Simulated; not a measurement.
**Hf: stiffness from a series of strains**

```xyz
2
Lattice="3.1967 0.0000 0.0000 -1.5983 2.7684 0.0000 0.0000 0.0000 5.0578" Properties=species:S:1:pos:R:3 pbc="T T T"
Hf    0.0000    1.8456    1.2645
Hf    1.5983    0.9228    3.7934
```

Atom numbers follow the list: Hf1, Hf2.

The geometry is COD entry 9008501, unchecked; take it as a test cell.

No spin–orbit coupling, which matters for the heavy atoms here.

Theory: DFT, PBEsol, all-electron LAPW, scalar-relativistic.

Numerical set-up: a Γ-centred 13×13×7 k mesh, Fermi–Dirac smearing of 0.05 eV, basis error target 0.5 meV/atom, no spin polarisation.

The strain is applied along the Cartesian axes of the cell as listed (γ is the engineering shear, twice εxy = εyz = εzx). Fractional coordinates are held (clamped ions).

σ is the change of stress from the unstrained cell, whose pressure is -3.70 GPa (positive in compression); in σ tension is positive, so slopes are stress–strain coefficients at that pressure. In a metal the k mesh adds noise.

Only quantities that a quadratic follows smoothly over the whole series are listed; rougher ones are left out.

```tsv
γ	σxy (GPa)	σyz (GPa)
-0.0200	-1.37	-1.01
0.0000	0.00	0.00
0.0100	0.66	0.47
0.0200	1.28	0.93
```

Q: Fit the series and read off the stiffness at zero strain.

A: Least-squares fits y = p0 + p1 x + p2 x² to the rows give σxy (GPa): p1 = 66.3, p2 = -120; σyz (GPa): p1 = 48.5, p2 = -95.

Q: One run, at γ = -0.0100, is withheld. Predict its row.

A: The fits give -0.67, -0.50; the run gave -0.68, -0.49.

Cost: 5 timed runs behind this (inputs of 2 atoms) took 34 s to 3.2 min of wall time each (median 3 min), on one thread of Intel Xeon Platinum 8488C (Sapphire Rapids). Launch command: `dft run input.yaml --threads 1 --pin off --max-ram 3072MiB --backend cpu --events-out ev --progress --plain --runs-dir out`. The hosts were shared, and the program was a development build.
